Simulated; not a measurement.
V$_{2}$NS$_{2}$:
```yaml
crystal:
  lattice:
    - [3.07204, 0.00000, 0.00000]
    - [-1.53602, 2.66047, 0.00000]
    - [0.00000, 0.00000, 37.00000]
  atoms:
    - { symbol: S, position: [0.33333, 0.66667, 0.42929] }
    - { symbol: V, position: [0.66667, 0.33333, 0.47180] }
    - { symbol: N, position: [0.00000, 0.00000, 0.50000] }
    - { symbol: V, position: [0.33333, 0.66667, 0.52820] }
    - { symbol: S, position: [0.66667, 0.33333, 0.57071] }
```
Free-standing layer in the xy plane with vacuum along z and no interaction between images.

Relaxed with PBE.

Task: All from the unnamed program at the PBE level (PAW), unless another level is named. Give the highest zone-centre frequency.

Result: 560 cm⁻¹.

Task: Predict the dynamical stability at Γ.

Result: no clearly imaginary mode.

Space group P-3m1 (M2XT2 MXene (fcc sites)-type). The layer was typed in or built on a layer type; whether it exists free-standing was not checked. The cell was relaxed with PBE under the symmetry of its start. The workflow began spin-polarised and lost its moments. As this level gives no gap, phonon frequencies hold no LO–TO term and depend on the k-mesh and smearing (Fermi–Dirac, 0.1 eV here).

Potentials: the later of the program's two PAW sets.
